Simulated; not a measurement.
Polymorphs of BeS, each relaxed with PBEsol in a plane-wave PAW code:

A: zinc blende (F-43m), a = 4.838 Å, b = 4.838 Å, c = 4.838 Å, α = 90.00°, β = 90.00°, γ = 90.00°

B: P6_422, a = 3.4236 Å, b = 3.4236 Å, c = 7.7464 Å, α = 90.00°, β = 90.00°, γ = 120.00°

C: CsCl type (Pm-3m), a = b = c = 2.895 Å, α = β = γ = 90.00°

D: wurtzite (P6_3mc), a = 3.412 Å, b = 3.412 Å, c = 5.625 Å, α = 90.00°, β = 90.00°, γ = 120.00°

E: NiAs type (P6_3/mmc), a = b = 3.2713 Å, c = 5.2069 Å, α = β = 90.00°, γ = 120.00°

F: rock salt (Fm-3m), a = b = c = 4.590 Å, α = β = γ = 90.00°

Put the candidates in order of energy per atom at 0 K, lowest first, for PBEsol.

A (+0 meV/atom), D (+6 meV/atom), B (+290 meV/atom), E (+452 meV/atom), F (+494 meV/atom), C (+1419 meV/atom)

Give each one's gap.

A 2.91 eV; B 2.48 eV; C no gap; D 3.44 eV; E 1.39 eV; F 0.94 eV.

Constructed cells (a structure type filled with these elements, in neither database checked): C; E; F. Typed or built starts, not in the databases checked: B; D. Unstable at this level: C; E; F. All cells were relaxed under the symmetry of their starts (and spin orders); stability against distortions was not tested throughout.

Energies hold the estimated change up to a 700 eV cutoff; steps of a few meV lie near the error of the meshes.

Potentials: the later of the program's two PAW sets.
